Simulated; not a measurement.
Input and command of a plane-wave DFT calculation:

```yaml
crystal:
  lattice:
    - [2.9777528105, 0.0, 0.0]
    - [-1.4888764052, 2.5788095801, 0.0]
    - [0.0, 0.0, 8.2602798997]
  atoms:
    - { symbol: Ir, position: [0.3333333333, 0.6666666667, 0.1912273333] }
    - { symbol: Ir, position: [0.6666666667, 0.3333333333, 0.8087726667] }
    - { symbol: O, position: [0.0, 0.0, 0.0] }
    - { symbol: O, position: [0.3333333333, 0.6666666667, 0.6843494668] }
    - { symbol: O, position: [0.6666666667, 0.3333333333, 0.3156505332] }
basis:
  ecutwfc: 420
kpoints:
  mp_grid: { grid: [12, 12, 6] }
hamiltonian:
  xc: pbe
scf:
  occupations: { method: gaussian, width: 0.01 }
output:
  forces: true
  stress: true
  eigenvalues: true
  write_density: true
  write_potential: true
  elf: true
  volumetric_format: npy
relax:
  adjacent_minimum: "off"
  f_tol: 0.01
  max_steps: 80
  cell: { stress_tol: 0.05 }
```

```bash
dft run input.yaml --threads 1 --pin off --max-ram 2560MiB --backend cpu --events-out ev --progress --plain --runs-dir out
```

Processor: Intel(R) Xeon(R) 6975P-C (Granite Rapids), 1 thread, on a host shared with other jobs.

Problem. Estimate time, memory and problem size.

Solution. About 69 s on 1 thread of Intel(R) Xeon(R) 6975P-C (Granite Rapids), with other jobs on the host, peak memory 0.49 GiB. It solves 32 bands at 100 k points (the mesh reduced by the symmetry that the task leaves, which can be less than the crystal's) with about 1253 plane waves (on the last cell), in 90 SCF iterations over 12 ionic steps.
